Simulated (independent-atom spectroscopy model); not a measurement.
# X-ray reflectivity of Fe / Si

Model calculation of the specular X-ray reflectivity by Parratt recursion with Névot-Croce roughness and Henke factors; no beam divergence or background; θ is the grazing angle of incidence, not 2θ. Photon energy 8047.8 eV; layers from the top.

| layer | density (g/cm³) | thickness (nm) | roughness of its top (nm) |
| --- | --- | --- | --- |
| Fe | 7.67 | 2.46 | 0.12 |
| Si | 2.33 | substrate | 0.3 |

| θ (°) | log₁₀ R |
| --- | --- |
| 0.1 | -0.04 |
| 0.15 | -0.06 |
| 0.2 | -0.10 |
| 0.25 | -0.55 |
| 0.3 | -0.83 |
| 0.35 | -1.01 |
| 0.4 | -1.16 |
| 0.45 | -1.30 |
| 0.5 | -1.42 |
| 0.55 | -1.53 |
| 0.6 | -1.63 |
| 0.65 | -1.74 |
| 0.7 | -1.83 |
| 0.75 | -1.93 |
| 0.8 | -2.03 |
| 0.85 | -2.12 |
| 0.9 | -2.22 |
| 0.95 | -2.32 |
| 1 | -2.42 |
| 1.05 | -2.52 |
| 1.1 | -2.62 |
| 1.15 | -2.72 |
| 1.2 | -2.83 |
| 1.25 | -2.95 |
| 1.3 | -3.07 |
| 1.35 | -3.19 |
| 1.4 | -3.32 |
| 1.45 | -3.46 |
| 1.5 | -3.60 |
| 1.55 | -3.75 |
| 1.6 | -3.91 |
| 1.65 | -4.08 |
| 1.7 | -4.25 |
| 1.75 | -4.40 |
| 1.8 | -4.52 |
| 1.85 | -4.59 |
| 1.9 | -4.60 |
| 1.95 | -4.57 |
| 2 | -4.52 |
| 2.05 | -4.46 |

The reflectivity stays below one half from 0.25° on. Away from its ends the grid shows 1 minimum deeper than 0.02 in log₁₀ R, and log₁₀ R is -4.5 at 2.05°.
